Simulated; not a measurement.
Here is the system:

Rb2WO2F4:
```
Rb2WO2F4
1.0
    5.30135     2.94554     0.00000
   -5.30135     2.94554     0.00000
   -0.11854     0.00000     4.81525
Rb W O F
2 1 2 4
Direct
  0.67702   0.32298   0.30638
  0.32298   0.67702   0.69362
  0.00000   0.00000   0.00000
  0.85290   0.14710   0.80096
  0.14710   0.85290   0.19904
  0.83169   0.69805   0.76827
  0.16831   0.30195   0.23173
  0.69805   0.83169   0.23173
  0.30195   0.16831   0.76827
```

This is the r²SCAN-relaxed structure.

All from r²SCAN in a plane-wave PAW code, unless another level is named.

Give the Bader charges.

Rb +0.91, W +3.24, O -1.11, F -0.71 e.

Space group C2/m. The workflow started from a Materials Project entry (that database holds measured and hypothetical structures alike); the Crystallography Open Database copy checked does not list it. Its standing as an ambient phase is unchecked. Symmetry was held in the r²SCAN relaxation; its stability against distortions is not shown here. The run is not spin-polarised. No Hubbard U is applied. Spin–orbit coupling is left out wherever it is not named.

Potentials: the later of the program's two PAW sets.
